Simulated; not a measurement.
Theory: DFT PBE, scalar-relativistic, plane waves, PAW, and for the lanthanide a 4f-in-core norm-conserving potential. Cutoff 770 eV, Γ-centred meshes of about 0.25 Å⁻¹ or finer for metals and 0.3 Å⁻¹ for insulators (2π included), Gaussian smearing. No spin polarisation.

A search for Ba₄Er relaxed 20 candidates briefly (structure types from databases with the species swapped and random cells on Wyckoff sites, of up to 10 atoms) and refined the best few, then tested the leader with random kicks.

Energies over the elements count from the elements' standard structures at the same level, with no fitted energy shifts.

Problem. Which structure came out lowest?

Solution. Space group I4/m (No. 87), tetragonal, a = 10.951 Å, c = 4.502 Å. Ba has 2 Er at 3.88 Å and 10 Ba at 4.31–4.50 Å; around Er lie 8 Ba at 3.88 Å and 2 Er at 4.50 Å. It came from a random cell (I4/mmm), after a further fall when its atoms were moved at random. Its energy over the elements is +0.16 eV/atom, and it has no gap on the mesh. Its phonons weren't computed.

Space group I4/m (No. 87). a = 10.951 Å, b = 10.951 Å, c = 4.502 Å, α = 90.00°, β = 90.00°, γ = 90.00°
| atom | site | symmetry | x | y | z |
| --- | --- | --- | --- | --- | --- |
| Ba | 8h | m.. | 0.9158 | 0.7243 | 0.0000 |
| Er | 2b | 4/m.. | 0.0000 | 0.0000 | 0.5000 |

It is the lowest found for this formula, but the separate elements lie lower; larger cells weren't tried. The runs of the search kept here took about 260 CPU minutes on Intel(R) Xeon(R) 6975P-C (Granite Rapids), a shared host. Some candidate types were left out of the draw beforehand, so a known form may be missing.

The lanthanide is trivalent by construction, without f bands, f moments or other valences. The reference runs of the other elements, and any phases without the lanthanide, used 420 eV, which shifts energies against them by under 10 meV/atom. The lanthanide's reference is the lowest of its hcp, dhcp and fcc cells.
